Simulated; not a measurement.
An input:

Input:
```yaml
crystal:
  lattice:
    - [4.0690056448, 0.0, 0.0]
    - [0.0, 4.0690056448, 0.0]
    - [0.0, 0.0, 3.6828966657]
  atoms:
    - { symbol: Ca, position: [0.5, 0.5, 0.5] }
    - { symbol: Nb, position: [0.0, 0.0, 0.0] }
    - { symbol: O, position: [0.5, 0.0, 0.0] }
    - { symbol: O, position: [0.0, 0.5, 0.0] }
    - { symbol: H, position: [0.0, 0.0, 0.5] }
kpoints:
  mp_grid: { grid: [10, 10, 11] }
basis: { xc_grid: 2 }
hamiltonian:
  xc: pbe
  pseudopotentials: { paw: { folder: ./paw }, kind: paw }
scf:
  occupations: { method: gaussian, width: 0.05 }
relax:
  f_tol: 0.01
  max_steps: 60
  cell: { stress_tol: 0.015 }
output: { eigenvalues: true }
```

How many symmetry operations and irreducible k-points will the run report?

16 operations, 126 of 1100 k-points.

With a cutoff of 420 eV, how many plane waves at Γ?

1213.

It took very roughly 80 core-seconds on shared server cores.

Space group P4/mmm. The start of the workflow was typed in or built on a structure type; neither database checked (COD, Materials Project) lists it. Whether it is the stable phase at ambient conditions was not checked. The PBE relaxation kept the symmetry of its start; its stability against distortions is not shown here. No spin polarisation was allowed.

Potentials: the earlier of the program's two PAW sets.

The program is a plane-wave DFT code.
